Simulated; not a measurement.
# Th3Si2 in the U3Si2-type structure

The computed numbers are results of PBE, scalar-relativistic (no spin polarisation) in a plane-wave PAW code at 420 eV, Γ-centred 4×4×6 mesh, 0.05 eV Gaussian smearing. The datasets are the program's generated set soft_2.

```
Th Si
1.0
     7.85103    0.00000    0.00000
     0.00000    7.85103    0.00000
     0.00000    0.00000    4.15071
Th Si
6 4
Cartesian
  0.0000 0.0000 0.0000
  3.9255 3.9255 0.0000
  1.4204 5.3459 2.0754
  5.3459 6.4306 2.0754
  2.5051 1.4204 2.0754
  6.4306 2.5051 2.0754
  3.0389 6.9644 0.0000
  6.9644 4.8121 0.0000
  0.8866 3.0389 0.0000
  4.8121 0.8866 0.0000
```

The database's entry of this formula in the relaxed cell's space group, P4/mbm, has axes of 7.835 × 7.835 × 4.154 Å and 25.50 Å³/atom (1956), the relaxed one 7.851 × 7.851 × 4.151 Å and 25.58.

The run above is the reference. The same cell was run again with other input settings; several of them aren't fit for production, so the rows show the settings' effect and aren't properties of the material.

| keys changed | outcome | ΔE (meV/atom) | P (GPa) | gap on the mesh (eV) | cell moment (μB) | largest force component (eV/Å) | SCF iterations | rough core-seconds | new warnings |
| --- | --- | --- | --- | --- | --- | --- | --- | --- | --- |
| none (reference) | converged | 0.0 | 0.0 | metal | – | 0.003 | – | – | – |
| kpoints.mp_grid.grid: [4, 4, 6] → [3, 3, 4] | converged | 6.3 | 0.1 | metal | – | 0.013 | 7 | 17 | – |
| scf.initial_density.chi_scale: 0.1; hamiltonian.hubbard: {"sites": [{"species": "Th", "l": "f", "u_eff": 3.0}], "double_counting": "amf"}; basis.xc_grid: 3 | converged | – | 0.0 | metal | – | 0.002 | 8 | 40 | filled band counts differ across k points |
| scf.occupations.method: "gaussian" → "methfessel_paxton"; scf.occupations.width: 0.05 → 0.2; hamiltonian.hubbard: {"sites": [{"species": "Th", "l": "f", "u_eff": 4.0}], "double_counting": "fll"} | converged | – | 3.6 | metal | – | 0.099 | 7 | 40 | filled band counts differ across k points |
| basis.ecutrho_ratio: 4 → 12 | converged | 0.0 | 0.0 | metal | – | 0.003 | 7 | 30 | – |
| scf.initial_density.chi_scale: 0.0 | converged | 0.0 | 0.0 | metal | – | 0.003 | 8 | 40 | – |

These changes also left energy (to 0.1 meV/atom), pressure, gap, moment and forces as in the reference: crystal.symmetry: {"detect": false}; scf.convergence.dr2_threshold: 1e-11.

ΔE is the energy with the smearing extrapolated to zero. It is left out where the change alters the Hamiltonian or the spin treatment. The varied runs start from atomic densities (corrected by the program's trained start where that serves), with the default search for lower states unless a row changes it.

Question: What happens with these changes: kpoints.mp_grid.shift: [0.5, 0.5, 0.5]?

Answer: outcome converged, ΔE (meV/atom) 2.2, P (GPa) -0.1, gap on the mesh (eV) metal, largest force component (eV/Å) 0.016, SCF iterations 6, rough core-seconds 10.

Question: What happens with these changes: basis.xc_grid: 1; scf.occupations.width: 0.05 → 0.025?

Answer: outcome converged, ΔE (meV/atom) 0.0, P (GPa) 0.0, gap on the mesh (eV) metal, largest force component (eV/Å) 0.006, SCF iterations 7, rough core-seconds 25.

Changing scf.initial_density.chi_scale only steers the path to self-consistency, so the energy stays within 0.5 meV/atom.

1 further run (cut off, refused for memory, with changed atoms or starts, or in doubt) is left out.

Of the reference: Scalar-relativistic only: spin–orbit splittings of the heavy atoms' levels are missing.
